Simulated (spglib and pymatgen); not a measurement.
TmS: cubic, a = 5.4067 Å, b = 5.4067 Å, c = 5.4067 Å, α = 90.00°, β = 90.00°, γ = 90.00°.

Question: Give the spacings of the planes (201) and (-2 1 1) and the angle between them.

Answer: d(201) = 2.418 Å, d(-2 1 1) = 2.207 Å, angle between normals 123.2°; both lie in the zone [-1 -4 2].

Question: Compute d for (0 -1 1) and (302) and their interplanar angle.

Answer: d(0 -1 1) = 3.823 Å, d(302) = 1.500 Å, angle between normals 66.9°; both lie in the zone [-2 3 3].

Question: Compute d for (0 -1 3) and (-1 -2 3) and their interplanar angle.

Answer: d(0 -1 3) = 1.710 Å, d(-1 -2 3) = 1.445 Å, angle between normals 21.6°; both lie in the zone [3 -3 -1].

The structure is the DFT-relaxed one (GGA, GGA+U or r2SCAN) of Materials Project entry mp-1766. (spglib and pymatgen; tolerance 0.01 Å.)
